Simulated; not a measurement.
With DFT-r²SCAN+D4 with PAW potentials, BN in the hexagonal phase (P6_3/mmc; B on 2b, N on 2d) relaxes to a = 2.497 Å, c = 6.662 Å. B has 3 nearest neighbours from 1.44 Å (trigonal planar); N has 3 nearest neighbours from 1.44 Å (trigonal planar). Its formation energy from the elements is -1.38 eV/atom, with no fitted shifts.

It is gapped at this level: 4.22 eV (smallest direct gap 4.24 eV). The screened hybrid HSE06 puts the gap at 4.95 eV. The electron mass is 0.50, 0.50, 0.75 mₑ (principal values).

The bulk modulus is 30.8 GPa. The relaxed-ion elastic constants in GPa are C11 = 917, C12 = 202, C13 = -4.0, C33 = 33.2, C44 = 3.4. Perturbation theory gives ε∞ = 4.51 (xx = yy), 2.58 (zz). Letting the ions move raises it to ε0 = 6.26 (xx = yy), 2.95 (zz). Born charges are B +2.05, N -2.05 e. The phonon dispersion is stable (no imaginary branch). Without the LO–TO term the highest mode at Γ lies at 1380 cm⁻¹. Bader charges are B +2.30, N -2.30 e.

The workflow started from a Materials Project entry (that database holds measured and hypothetical structures alike). Its sites differ from those of the usual phase in this space group: another stacking or structure type. The r²SCAN+D4 relaxation kept the symmetry of its start. The references are the lowest solids computed at this level, not always the standard phases (solids in place of the gases).

Potentials: the earlier of the program's two PAW sets. The files were generated under PBE; for other functionals the program regenerates the frozen cores, and for LDA and PBEsol the local potential too.
